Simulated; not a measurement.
# Replacing Bi by Se in In2Bi

```xyz
6
Lattice="5.4268 0.0000 0.0000 -2.7134 4.6998 0.0000 0.0000 0.0000 6.4813" Properties=species:S:1:pos:R:3 pbc="T T T"
In    0.0000    0.0000    0.0000
In    0.0000    0.0000    3.2406
In   -0.0003    3.1333    4.8609
In    2.7131    1.5664    1.6203
Bi   -0.0003    3.1333    1.6203
Bi    2.7131    1.5664    4.8609
```

Computed with plane-wave PAW DFT: PBE, 420 eV cutoff, 7×7×5 Γ-centred mesh, fermi-dirac occupations of width 0.100 eV. Spin: none. Single points at fixed atoms.

Now every Bi is replaced by Se on the same fractional sites, and the cell goes from 27.55 to 26.73 Å³ an atom (a = 5.372 Å, b = 5.372 Å, c = 6.416 Å, α = 90.00°, β = 90.00°, γ = 120.00°; 6×6×4 Γ-centred mesh, methfessel-paxton occupations of width 0.031 eV).

Question: Give the results for both cells and read them.

Answer: The runs give:

```csv
quantity,In2Bi,In₂Se
pressure (GPa),3.6,0.9
formation energy (eV/atom),0.026,-0.167
```

Mean Bader charges in e: Bi -0.28 becomes Se -0.83; In +0.14 → +0.42. Se is more electronegative than Bi (Pauling 2.55 against 2.02) and has 1 outer electron more; its site ends 0.55 e more negative; the In atoms balance it. Neither shows a clear gap on its mesh. At these unrelaxed cells the formation energy of In₂Se is the lower, by 0.19 eV an atom.

Origins: In2Bi, a database entry at a slightly scaled volume; In2Se, a known structure type with other elements put in, at an estimated volume. An invented cell need not be a known compound.

Caveats: atoms and cells are not relaxed; pressure is positive in compression; a dash marks a value that doesn't apply or isn't given.

Of two timed runs behind this (inputs of 6 atoms), the shorter took 41 s of wall time and the longer 56 s, on one thread (processor not recorded). The program was a development build.
